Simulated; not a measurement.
## E(q) of MnRh (P4/mmm)

The geometry is a structure as deposited in COD, held fixed and not relaxed.

Settings: LDA, 9×9×12 k mesh, Fermi–Dirac smearing of 0.05 eV. PAW means the program on its default frozen-core files; LAPW is all-electron LAPW. Site moments are integrated in spheres about the atoms, whose radii differ between the methods.

The first input and its command:

```yaml
crystal:
  lattice:
    - [2.7789296501, 0.0, 0.0]
    - [0.0, 2.7789296501, 0.0]
    - [0.0, 0.0, 3.56]
  atoms:
    - { symbol: Mn, position: [0.0, 0.0, 0.0], spin: 3.0, spin_axis: [1.0, 0.0, 0.0] }
    - { symbol: Rh, position: [0.5, 0.5, 0.5] }
magnetization:
  noncollinear: true
  spin_spiral: { q: [0.0, 0.0, 0.0] }
kpoints:
  mp_grid: { grid: [9, 9, 12] }
scf:
  occupations: { method: fermi_dirac, width: 0.05 }
  lower_state_search: "off"
hamiltonian:
  xc: lda
  pseudopotentials: { kind: paw }
output:
  eigenvalues: false
```

Command: `dft run input.yaml --threads 2 --pin off --max-ram 5120MiB --backend cpu --events-out ev --progress --plain --runs-dir out`

The input for «spiral at 0.333 of the way from Γ to Z» by LAPW differs from it in these lines, output keys apart:

```diff
-  spin_spiral: { q: [0.0, 0.0, 0.0] }
+  spin_spiral: { q: [0.0, 0.0, 0.1666666667] }
-  pseudopotentials: { kind: paw }
+  pseudopotentials: { kind: all_electron, lapw: { basis_error: 0.001 } }
```

Flat spirals without spin–orbit coupling: moments start in the xy plane and turn about z by q·R from cell to cell, and their directions inside a cell are free. q runs from Γ to Z = (0.000, 0.000, 0.500) in reciprocal cell vectors. Energies count from each method's run at q = 0. Each q is a vector of the k mesh, and the mesh is shifted by q/2 where needed, so that both spin components are sampled on the same points as at q = 0.

```
fraction of Γ–Z  q (1/Å)  ΔF PAW (meV/cell)  ΔF LAPW (meV/cell)  largest moment, PAW (μB)
          0.000    0.000                0.0                 0.0                      3.02
          0.167    0.147               -3.4                -3.3                      3.03
          0.333    0.294               -7.2                -7.0                      3.04
          0.500    0.441              -14.6                   –                      3.03
          0.667    0.588                  ?                   –                      3.04
          0.833    0.735              -30.2                   –                      3.06
          1.000    0.882                  ?                   –                      3.08
```

**Question.** What belongs in the row "1.000", column "ΔF PAW (meV/cell)"?

**Answer.** -32.6.

**Question.** What belongs in the row "0.667", column "ΔF PAW (meV/cell)"?

**Answer.** -23.9.

The lowest point lies at 1.000 of the way, 32.6 meV/cell under q = 0, so the antiferromagnetic state at the zone boundary wins along this line.

**Question.** The line ends at half a reciprocal vector. Fit ΔF(f) = A₁(1 − cos πf) + A₂(1 − cos 2πf) to the PAW points, leaving out f = 0.167. What does it give?

**Answer.** A₁ = -16.4 and A₂ = +0.7 meV/cell, with a worst miss of 0.4 meV. At f = 0.167 the fit gives -1.9 meV against the computed -3.4. In a Heisenberg model A₁ and A₂ sum the couplings to the first and second lattice planes normal to q.

The PAW files were made with PBE; the program remakes their cores once for the run's functional and then keeps them frozen. The runs typed with the search for lower states off end where their start leads.

Run times: 10 timed runs behind this (inputs of 2 atoms) needed 29 s to 3.8 min of wall time each (median 38 s), on 2 threads of Arm Neoverse V1. The hosts were shared with other jobs. The program was a development build.
